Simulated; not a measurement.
Input:

Input:
```yaml
crystal:
  lattice:
    - [5.6565454842, 0.0, 0.0]
    - [0.0, 5.6565454842, 0.0]
    - [0.0, 0.0, 5.6565454842]
  atoms:
    - { symbol: Zn, position: [0.25, 0.0, 0.5] }
    - { symbol: Zn, position: [0.75, 0.0, 0.5] }
    - { symbol: Zn, position: [0.5, 0.25, 0.0] }
    - { symbol: Zn, position: [0.5, 0.75, 0.0] }
    - { symbol: Zn, position: [0.0, 0.5, 0.25] }
    - { symbol: Zn, position: [0.0, 0.5, 0.75] }
    - { symbol: O, position: [0.75, 0.5, 0.0] }
    - { symbol: O, position: [0.25, 0.5, 0.0] }
    - { symbol: O, position: [0.0, 0.75, 0.5] }
    - { symbol: O, position: [0.0, 0.25, 0.5] }
    - { symbol: O, position: [0.5, 0.0, 0.75] }
    - { symbol: O, position: [0.5, 0.0, 0.25] }
kpoints:
  mp_grid: { grid: [5, 5, 5] }
basis: { xc_grid: 2 }
hamiltonian:
  xc: pbe
  pseudopotentials: { kind: paw }
scf:
  occupations: { method: gaussian, width: 0.01 }
relax:
  f_tol: 0.01
  max_steps: 60
  cell: { stress_tol: 0.015 }
output: { eigenvalues: true }
```

Output (shortened):

```
Pseudopotential: Zn, paw, valence charge 12
Pseudopotential: O, paw, valence charge 6
Functional definition: PBE
Crystal: 12 atoms, lattice volume = 180.990 Å³
Basis set: ecut = 420 eV, 3575 PW (Γ), exchange–correlation on 80×80×80 points (8 copies of the dense FFT grid, shifted against one another)
Bands: 66, of which v1, the nominal top of the filled ones, is band 54 counted from 1 (53 counted from 0)
Symmetry: 48 space group operations
Space group: Pm-3n (ITA 223), of the structure as read, at distance tolerance 5.7e-5 Å
k-points: 10 of 125
SCF iter   1: F=—  HF=-23320.314926 eV  |F-HF|=—  |Δ(HF+E_count)|=         —  Δρ=1.08e-3  dr2=1.53e-3  ethr=1.77e-3  ⟨swp⟩=6.3  Hψ=2677  notcnv=0
preconditioner: auto → Resta (q_TF=auto, 2.503 Å⁻¹)
SCF iter   2: F=—  HF=-23320.316463 eV  |F-HF|=—  |Δ(HF+E_count)|=   1.54e-3  Δρ=4.63e-4  dr2=3.95e-4  ethr=1.42e-6  ⟨swp⟩=2.7  Hψ=1375  notcnv=0  defer=59
SCF iter   3: F=—  HF=-23320.316928 eV  |F-HF|=—  |Δ(HF+E_count)|=   4.64e-4  Δρ=3.29e-4  dr2=2.14e-4  ethr=3.66e-7  ⟨swp⟩=2.0  Hψ=1142  notcnv=0  defer=59
SCF iter   4: F=—  HF=-23320.317104 eV  |F-HF|=—  |Δ(HF+E_count)|=   1.77e-4  Δρ=1.07e-4  dr2=2.88e-5  ethr=1.98e-7  ⟨swp⟩=2.0  Hψ=1142  notcnv=0  defer=59
SCF iter   5: F=—  HF=-23320.316820 eV  |F-HF|=—  |Δ(HF+E_count)|=   2.84e-4  Δρ=5.03e-5  dr2=7.66e-6  ethr=2.67e-8  ⟨swp⟩=2.0  Hψ=1060  notcnv=0  defer=59
SCF iter   6: F=—  HF=-23320.316832 eV  |F-HF|=—  |Δ(HF+E_count)|=   1.22e-5  Δρ=2.66e-5  dr2=1.30e-6  ethr=7.09e-9  ⟨swp⟩=2.0  Hψ=1154  notcnv=0  defer=59
SCF iter   7: F=—  HF=-23320.316833 eV  |F-HF|=—  |Δ(HF+E_count)|=   4.61e-7  Δρ=1.20e-5  dr2=2.51e-7  ethr=1.21e-9  ⟨swp⟩=2.0  Hψ=1123  notcnv=0  defer=59
SCF iter   8: F=-23320.316833 eV  HF=-23320.316833 eV  |F-HF|=9.04e-9  |Δ(HF+E_count)|=   8.29e-8  Δρ=1.79e-6  dr2=1.21e-8  ethr=9.26e-11  ⟨swp⟩=8.6  Hψ=2937  notcnv=0
SCF 1 converged in 8 iterations: F = -23320.316833 eV  dr2 = 1.21e-8
relax step   1: F+E_penalty+E_count = -23320.31683300 eV  Δ(F+E_penalty+E_count) = +0.000e0 eV  max|allowed force component| = 1.367e-17 eV/Å  Δτ_max = 0.0000 Å  P = +0.011 GPa  Ω = 180.990 Å³  (8 SCF iters, dr2 threshold 1.00e-7 eV, accepted)
Crystal: 12 atoms, lattice volume = 180.990 Å³
iter 1 solved again at ethr=1.18e-7 eV; its pass at ethr=3.10e-3 eV (dr2=1.28e-4 eV) is discarded
SCF iter   1: F=—  HF=-23320.317145 eV  |F-HF|=—  |Δ(HF+E_count)|=         —  Δρ=2.38e-6  dr2=1.43e-8  ethr=1.18e-7  ⟨swp⟩=3.3  Hψ=4526  notcnv=0
preconditioner: auto → Resta (q_TF=auto, 2.503 Å⁻¹)
SCF iter   2: F=—  HF=-23320.316833 eV  |F-HF|=—  |Δ(HF+E_count)|=   3.12e-4  Δρ=1.35e-6  dr2=7.25e-9  ethr=1.32e-11  ⟨swp⟩=3.2  Hψ=1564  notcnv=0
SCF iter   3: F=—  HF=-23320.316833 eV  |F-HF|=—  |Δ(HF+E_count)|=   4.30e-9  Δρ=1.06e-6  dr2=3.52e-9  ethr=6.71e-12  ⟨swp⟩=2.0  Hψ=1115  notcnv=0
SCF iter   4: F=—  HF=-23320.316833 eV  |F-HF|=—  |Δ(HF+E_count)|=   2.31e-9  Δρ=6.51e-7  dr2=6.64e-10  ethr=3.26e-12  ⟨swp⟩=2.0  Hψ=1139  notcnv=0
SCF iter   5: F=—  HF=-23320.316833 eV  |F-HF|=—  |Δ(HF+E_count)|=  5.68e-10  Δρ=2.87e-7  dr2=1.17e-10  ethr=1.00e-12  ⟨swp⟩=2.0  Hψ=1102  notcnv=0
SCF iter   6: F=—  HF=-23320.316833 eV  |F-HF|=—  |Δ(HF+E_count)|=  8.00e-11  Δρ=1.27e-7  dr2=2.86e-11  ethr=1.00e-12  ⟨swp⟩=1.0  Hψ=660  notcnv=0
SCF iter   7: F=-23320.316833 eV  HF=-23320.316833 eV  |F-HF|=7.28e-12  |Δ(HF+E_count)|=  4.00e-11  Δρ=4.26e-8  dr2=4.20e-12  ethr=1.00e-12  ⟨swp⟩=5.0  Hψ=2795  notcnv=0
SCF 2 converged in 7 iterations: F = -23320.316833 eV  dr2 = 4.20e-12
relax step   2: F+E_penalty+E_count = -23320.31683300 eV  Δ(F+E_penalty+E_count) = -2.721e-9 eV  max|allowed force component| = 2.486e-17 eV/Å  Δτ_max = 0.0000 Å  P = +0.011 GPa  Ω = 180.990 Å³  stress off target by 1.06e-2 GPa  SCF on the basis re-selected …
basis re-selected at this cell: Δ(F+E_penalty+E_count) = -2.721e-9 eV, ΔP = +0.000 GPa vs the last step
the relaxation is at rest under the 48 symmetry operations that the run kept from its start: a minimum is not shown …
SCF converged after 7 iterations
Free energy (F): -23320.316833 eV
Harris-Foulkes:  -23320.316833 eV  (|F-HF|=7.28e-12)
Internal energy: -23320.316833 eV  (E = F + TS)
E sigma→0 (E₀):  -23320.316833 eV
Fermi energy:    5.066943 eV
--- Per-component energies (eV) ---
  E_band       = -79.060097
  E_kinetic    = 1829.667925
  E_local      = -14664.623093  (includes V_loc(G=0)·N_el)
  E_nonlocal   = 4005.232484
  E_hartree    = 6127.739278
  E_xc         = -1257.295492
  E_vxc        = -865.828679  (∫ρ·V_xc dr)
  E_paw        = -11941.520690  (= ΣΔE_a)
  E_vpaw       = -2638.999526  (= ΣTr[D̂ρ^β])
  E_aug_tail   = 0.012224  (compensation charges beyond the density's cutoff)
  E_ewald      = -7419.529468
  E_smearing   =  0.000000  (= −TS)
  E_closure    = 0.000000  (closes the sum)
  Σ components = -23320.316833   (vs F -23320.316833, Δ=0.00e0)
  [band-id]    e_kinetic+e_local+e_nonlocal+2·e_hartree+e_vxc+e_vpaw+e_augmentation_tail = -79.060110   (vs E_band -79.060097, Δ=-1.28e-5)
--- Forces (eV/Å), atoms counted from 1 ---
  atom   1  Zn     0.00000000     0.00000000     0.00000000
  atom   2  Zn     0.00000000     0.00000000     0.00000000
  atom   3  Zn     0.00000000     0.00000000     0.00000000
  atom   4  Zn     0.00000000     0.00000000     0.00000000
  atom   5  Zn     0.00000000     0.00000000     0.00000000
  atom   6  Zn     0.00000000     0.00000000     0.00000000
  atom   7  O      0.00000000     0.00000000     0.00000000
  atom   8  O      0.00000000     0.00000000     0.00000000
  atom   9  O      0.00000000     0.00000000     0.00000000
  atom  10  O      0.00000000     0.00000000     0.00000000
  atom  11  O      0.00000000     0.00000000     0.00000000
  atom  12  O      0.00000000     0.00000000     0.00000000
  max |Σ_I F_I| component: 3.47e-17 eV/Å
--- Stress (GPa, compression-positive) ---
        0.010599       0.000000       0.000000
        0.000000       0.010599       0.000000
        0.000000       0.000000       0.010599
  P = ⅓ Tr σ = 0.0106 GPa (0.106 kbar)
--- Band table (eV; the first three rows and the last of 10) ---
  k-point 0: bands = ["-13.1570", "-12.6978", "-12.6978", "-12.2625", "-12.2625", "-12.2625", "-2.0415", "-2.0415", "-1.0419", "-1.0419", "-1.0419", "-0.7234", "-0.7234", "-0.7234", "-0.5450", "-0.5450", "-0.5450", "-0.3913", "-0.3913", "-0.3913", "-0.3590", …
  k-point 1: bands = ["-13.1126", "-12.7401", "-12.6619", "-12.3114", "-12.2624", "-12.2624", "-1.9857", "-1.9750", "-1.0634", "-1.0118", "-1.0118", "-0.7449", "-0.7449", "-0.6909", "-0.6856", "-0.5681", "-0.5681", "-0.4358", "-0.4177", "-0.3902", "-0.3902", …
  k-point 2: bands = ["-12.9962", "-12.8532", "-12.5635", "-12.4307", "-12.2622", "-12.2622", "-1.8716", "-1.8604", "-1.0825", "-0.9559", "-0.9399", "-0.9399", "-0.8025", "-0.8025", "-0.6079", "-0.6079", "-0.6023", "-0.4864", "-0.4837", "-0.4830", "-0.3768", …
  k-point 9: bands = ["-12.7270", "-12.6416", "-12.6416", "-12.4856", "-12.4856", "-12.4447", "-1.3647", "-1.3647", "-1.0976", "-1.0557", "-0.9281", "-0.9281", "-0.7642", "-0.7642", "-0.7411", "-0.7411", "-0.6926", "-0.6692", "-0.6692", "-0.5619", "-0.5382", …
--- Relaxed structure (1 steps of the walk, 1 accepted, 1 SCFs on fresh bases) ---
  F+E_penalty+E_count = -23320.31683300 eV   max|allowed force component| = 2.486e-17 eV/Å   (the final SCF, on the basis selected at the relaxed cell)
  cell:  # Å, volume = 180.9897 Å³
    - [5.6565454842, 0.0, 0.0]
    - [0.0, 5.6565454842, 0.0]
    - [0.0, 0.0, 5.6565454842]
  atoms:
    - { symbol: Zn, position: [0.25000000000000006, 0.0, 0.5000000000000001] }
    - { symbol: Zn, position: [0.7500000000000001, 0.0, 0.5000000000000001] }
    - { symbol: Zn, position: [0.5000000000000001, 0.25000000000000006, 0.0] }
    - { symbol: Zn, position: [0.5000000000000001, 0.7500000000000001, 0.0] }
    - { symbol: Zn, position: [0.0, 0.5000000000000001, 0.25000000000000006] }
    - { symbol: Zn, position: [0.0, 0.5000000000000001, 0.7500000000000001] }
    - { symbol: O, position: [0.7500000000000001, 0.5000000000000001, 0.0] }
    - { symbol: O, position: [0.25000000000000006, 0.5000000000000001, 0.0] }
    - { symbol: O, position: [0.0, 0.7500000000000001, 0.5000000000000001] }
    - { symbol: O, position: [0.0, 0.25000000000000006, 0.5000000000000001] }
    - { symbol: O, position: [0.5000000000000001, 0.0, 0.7500000000000001] }
    - { symbol: O, position: [0.5000000000000001, 0.0, 0.25000000000000006] }
```

Cost: roughly 19 core-seconds on shared cores.

The start of the workflow was typed in or built on a structure type; neither database checked (COD, Materials Project) lists it. It is not the phase usual at ambient conditions (space group No. 186). Symmetry was held in the PBE relaxation; its stability against distortions is not shown here.

Potentials: the later of the program's two PAW sets.

The program is a plane-wave DFT code.
